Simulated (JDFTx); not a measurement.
An input for JDFTx (a modified build) (Li(110), linear PCM (GLSSA13), water, 1 M KF; bohr, hartree) and the course of its log:

```
lattice \
  8.1894305172 0.0000000000 0.0000000000 \
  0.0000000000 5.7908018465 0.0000000000 \
  0.0000000000 0.0000000000 41.7629473542
coords-type Lattice
ion Li 0.0000000000 0.0000000000 -0.1386588400 0
ion Li 0.5000000000 0.5000000000 -0.0693294200 0
ion Li 0.0000000000 0.0000000000 0.0000000000 0
ion Li 0.5000000000 0.5000000000 0.0693294200 0
ion Li 0.0000000000 0.0000000000 0.1386588400 0
ion-species pseudo/li_pbe_v1.4.upf
elec-cutoff 20 100
elec-ex-corr gga-PBE
coulomb-interaction Slab 001
coulomb-truncation-embed 0 0 0
kpoint-folding 6 8 1
elec-smearing Fermi 0.01
elec-n-bands 18
electronic-scf nIterations 100 energyDiffThreshold 1e-08
fluid LinearPCM
pcm-variant GLSSA13
fluid-solvent H2O
fluid-cation K+ 1
fluid-anion F- 1
fluid-minimize nIterations 400 knormThreshold 1e-11
wavefunction read vac.wfns
elec-initial-eigenvals vac.eigenvals
dump-name f0.$VAR
dump End State Ecomponents EigStats BandEigs Forces ElecDensity IonicPositions Fillings Kpoints Dtot FluidDebug BoundCharge FluidDensity
```

```
[one cycle in 5 is shown, and the last three; fluid-solver lines are left out]
	FillingsUpdate:  mu: -0.089346339  nElectrons: 15.000000
SCF: Cycle:  0   F: -36.177652823958390   dF: -1.172e-02   |Residual|: 1.135e-02   |deigs|: 4.352e-03
	FillingsUpdate:  mu: -0.003209756  nElectrons: 15.000000
SCF: Cycle:  5   F: -35.807885706242097   dF: +3.688e-01   |Residual|: 5.420e-02   |deigs|: 2.560e-02
	FillingsUpdate:  mu: -0.064363085  nElectrons: 15.000000
SCF: Cycle: 10   F: -36.186524095848860   dF: +3.063e-03   |Residual|: 9.240e-03   |deigs|: 5.805e-03
	FillingsUpdate:  mu: -0.008283849  nElectrons: 15.000000
SCF: Cycle: 15   F: -36.157457475086275   dF: +4.191e-02   |Residual|: 2.358e-02   |deigs|: 2.653e-02
	FillingsUpdate:  mu: +0.016124734  nElectrons: 15.000000
SCF: Cycle: 20   F: -35.626180088810692   dF: +2.600e-01   |Residual|: 6.680e-02   |deigs|: 1.158e-02
	FillingsUpdate:  mu: -0.049366975  nElectrons: 15.000000
SCF: Cycle: 25   F: -36.189922004442742   dF: -3.104e-03   |Residual|: 7.427e-03   |deigs|: 3.183e-03
	FillingsUpdate:  mu: -0.035559561  nElectrons: 15.000000
SCF: Cycle: 30   F: -36.195041623743244   dF: -6.206e-03   |Residual|: 9.271e-03   |deigs|: 7.636e-03
	FillingsUpdate:  mu: -0.015967575  nElectrons: 15.000000
SCF: Cycle: 35   F: -36.035417256499301   dF: -5.665e-01   |Residual|: 4.426e-02   |deigs|: 1.364e-02
	FillingsUpdate:  mu: -0.032752776  nElectrons: 15.000000
SCF: Cycle: 40   F: -36.203265372976396   dF: +6.996e-04   |Residual|: 9.683e-03   |deigs|: 1.388e-03
	FillingsUpdate:  mu: -0.036373922  nElectrons: 15.000000
SCF: Cycle: 45   F: -36.187021547436650   dF: +9.355e-03   |Residual|: 2.623e-02   |deigs|: 5.548e-03
	FillingsUpdate:  mu: -0.028426366  nElectrons: 15.000000
SCF: Cycle: 50   F: -36.198282348070975   dF: -1.519e-03   |Residual|: 1.350e-02   |deigs|: 6.202e-03
	FillingsUpdate:  mu: -0.025748002  nElectrons: 15.000000
SCF: Cycle: 55   F: -36.194195139851495   dF: +3.370e-03   |Residual|: 1.383e-02   |deigs|: 3.310e-03
	FillingsUpdate:  mu: -0.025047680  nElectrons: 15.000000
SCF: Cycle: 60   F: -36.196291725076868   dF: +2.813e-03   |Residual|: 1.354e-02   |deigs|: 5.649e-03
	FillingsUpdate:  mu: -0.026210051  nElectrons: 15.000000
SCF: Cycle: 65   F: -36.200197143100823   dF: -1.829e-03   |Residual|: 1.094e-02   |deigs|: 4.659e-03
	FillingsUpdate:  mu: -0.022899842  nElectrons: 15.000000
SCF: Cycle: 70   F: -36.199441588618789   dF: -4.055e-03   |Residual|: 1.199e-02   |deigs|: 3.110e-03
	FillingsUpdate:  mu: -0.029333502  nElectrons: 15.000000
SCF: Cycle: 75   F: -36.203323886859465   dF: -3.260e-03   |Residual|: 9.994e-03   |deigs|: 3.808e-03
	FillingsUpdate:  mu: -0.024874458  nElectrons: 15.000000
SCF: Cycle: 80   F: -36.198362329010777   dF: -5.323e-04   |Residual|: 1.535e-02   |deigs|: 3.953e-03
	FillingsUpdate:  mu: -0.018271267  nElectrons: 15.000000
SCF: Cycle: 85   F: -36.193306620656074   dF: -1.104e-02   |Residual|: 1.529e-02   |deigs|: 5.437e-03
	FillingsUpdate:  mu: -0.020126251  nElectrons: 15.000000
SCF: Cycle: 90   F: -36.197096329181370   dF: -3.120e-02   |Residual|: 1.422e-02   |deigs|: 8.995e-03
	FillingsUpdate:  mu: -0.016349827  nElectrons: 15.000000
SCF: Cycle: 95   F: -36.182810406015314   dF: -1.502e-02   |Residual|: 2.280e-02   |deigs|: 4.471e-03
	FillingsUpdate:  mu: -0.011713679  nElectrons: 15.000000
SCF: Cycle: 97   F: -36.160987036632996   dF: -1.344e-02   |Residual|: 2.807e-02   |deigs|: 4.364e-03
	FillingsUpdate:  mu: -0.024618157  nElectrons: 15.000000
SCF: Cycle: 98   F: -35.866021282636339   dF: +2.950e-01   |Residual|: 5.325e-02   |deigs|: 2.120e-02
	FillingsUpdate:  mu: -0.025484358  nElectrons: 15.000000
SCF: Cycle: 99   F: -36.132689922005042   dF: -2.667e-01   |Residual|: 3.146e-02   |deigs|: 1.516e-02
SCF: None of the convergence criteria satisfied after 100 iterations.
IonicMinimize: Iter:   0  F: -36.132689922005042  |grad|_K:  0.000e+00
IonicMinimize: Converged (|grad|_K<1.000000e-04).
```

This run gave no converged result. The electronic loop ended without meeting its threshold, so the last energy, levels and forces aren't results.
